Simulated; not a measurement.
# Sensitivity of the gradients in Cs₃Al₂F₉ to the input

Cell: a structure deposited in the COD whose atoms were relaxed with PBE, the cell held.

```cif
data_Cs3Al2F9
_symmetry_space_group_name_H-M 'P6_3/mmc'
_symmetry_Int_Tables_number 194
_cell_length_a 6.2535
_cell_length_b 6.2535
_cell_length_c 14.7193
_cell_angle_alpha 90.000
_cell_angle_beta 90.000
_cell_angle_gamma 120.000
loop_
_atom_site_label
_atom_site_type_symbol
_atom_site_symmetry_multiplicity
_atom_site_Wyckoff_symbol
_atom_site_fract_x
_atom_site_fract_y
_atom_site_fract_z
Cs1 Cs 2 d 0.3333 0.6667 0.7500
Cs3 Cs 4 f 0.3333 0.6667 0.4359
Al Al 4 e 0.0000 0.0000 0.1566
F11 F 6 h 0.1275 0.2550 0.2500
F17 F 12 k 0.2854 0.1427 0.0997
```

One atom of each set is listed.

Reference run. All values are calculated (DFT, PBE, plane waves and PAW, scalar-relativistic, 420 eV cutoff, Γ-centred 4×4×2 k-points, Fermi–Dirac smearing 0.02 eV), not measured.

(1) The input is changed as follows: `kpoints.mp_grid.shift`: not typed → [0.5, 0.5, 0.5]; `hamiltonian.xc`: pbe → rpbe; `scf.mixing.preconditioner`: not typed → kerker_dos. What happens to V_zz (10²¹ V/m²) and η?

Answers

(1) 

```json
{"site": "Cs1", "V_zz reference": "-2.04", "η reference": "0.00", "V_zz changed": "-2.00", "η changed": "0.00"}
{"site": "Cs3", "V_zz reference": "4.49", "η reference": "0.00", "V_zz changed": "4.64", "η changed": "0.00"}
{"site": "Al", "V_zz reference": "0.84", "η reference": "0.00", "V_zz changed": "0.83", "η changed": "0.00"}
{"site": "F11", "V_zz reference": "-6.58", "η reference": "0.28", "V_zz changed": "-6.62", "η changed": "0.26"}
{"site": "F17", "V_zz reference": "6.81", "η reference": "0.24", "V_zz changed": "6.85", "η changed": "0.24"}
```

The largest change of V_zz is on Cs3, from 4.49 to 4.64. In per cent, |V_zz| changes by -2 to +3 on Cs, -1 on Al, +1 on F (all sites that start above 0.5). New warnings: symmetry narrowed by mesh.

On the reference run: Without spin–orbit coupling (the program notes it for Cs) the gradients can shift by some per cent, and by up to a factor of two, as the program warns. The database positions were far from equilibrium, so the relaxed structure may not be the compound's real one.

Run times: of two timed runs behind this (inputs of 28 atoms), the shorter needed 38 s of wall time and the longer 2.5 min, on 2 threads of Arm Neoverse N1. Launch command: `dft run input.yaml --threads 2 --pin off --max-ram 5120MiB --backend cpu --events-out ev --progress --plain --runs-dir out`. The hosts were shared, and the program was a development build.
